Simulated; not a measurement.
K2MnF6:
```yaml
crystal:
  lattice:
    - [0.00000, 4.05937, 4.05937]
    - [4.05937, 0.00000, 4.05937]
    - [4.05937, 4.05937, 0.00000]
  atoms:
    - { symbol: K, position: [0.25000, 0.25000, 0.25000] }
    - { symbol: K, position: [0.75000, 0.75000, 0.75000] }
    - { symbol: Mn, position: [0.00000, 0.00000, 0.00000] }
    - { symbol: F, position: [0.77734, 0.77734, 0.22266] }
    - { symbol: F, position: [0.22266, 0.22266, 0.77734] }
    - { symbol: F, position: [0.22266, 0.77734, 0.77734] }
    - { symbol: F, position: [0.77734, 0.22266, 0.22266] }
    - { symbol: F, position: [0.77734, 0.22266, 0.77734] }
    - { symbol: F, position: [0.22266, 0.77734, 0.22266] }
```

Relaxed with r²SCAN. The run started spin-polarised and ended ferromagnetic.

Task: Tabulate the valence density and the electron localisation function along the shortest K–F contact (2.88 Å), plane-wave PAW r²SCAN.

Result: 

```csv
distance from K (Å),density (e/Å³),ELF
0.29,4.13,0.73
0.43,3.63,0.83
0.58,2.66,0.87
0.72,1.63,0.88
0.86,0.86,0.84
1.01,0.41,0.71
1.15,0.19,0.38
1.30,0.10,0.07
1.44,0.07,0.02
1.58,0.07,0.03
1.73,0.12,0.17
1.87,0.23,0.50
2.02,0.48,0.71
2.16,1.03,0.80
2.30,2.37,0.83
2.45,5.27,0.80
2.59,9.38,0.69
```

The density is the valence pseudo-density with augmentation charge, so density and ELF within about 1 Å of a nucleus are not all-electron values.

Space group Fm-3m. The workflow started from a Materials Project entry (that database holds measured and hypothetical structures alike); the Crystallography Open Database copy checked does not list it. Whether it is the stable phase at ambient conditions was not checked. The r²SCAN relaxation kept the symmetry of its start; its stability against distortions is not shown here. Magnetic state: ferromagnetic, chosen from 3 collinear starts compared on coarse meshes (ties went to the first, and starts can fall back to one state), not a proven ground state. Other orbital occupations within this spin state were not tried. No Hubbard U is applied.

Potentials: the later of the program's two PAW sets.
